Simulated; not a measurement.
### Question
TeMo (CsCl type, Pm-3m) is relaxed with plane-wave PAW PBEsol. What lattice parameters of the conventional cell result?

### Answer
a = 3.295 Å.

### Question
Is it a metal or does it have a gap at this level?

### Answer
No gap at this level.

The start of the workflow was typed in or built on a structure type; neither database checked (COD, Materials Project) lists it. Whether it is the stable phase at ambient conditions was not checked. The cell was relaxed with PBEsol under the symmetry of its start; of distortions, only those at the zone centre were tested. The run is not spin-polarised. Its formation energy is positive at this level, so the cell may be metastable or incomplete. Scalar-relativistic: spin–orbit coupling is off unless named, which matters more the heavier the elements.

Potentials: the earlier of the program's two PAW sets. The files were generated under PBE; for other functionals the program regenerates the frozen cores, and for LDA and PBEsol the local potential too.
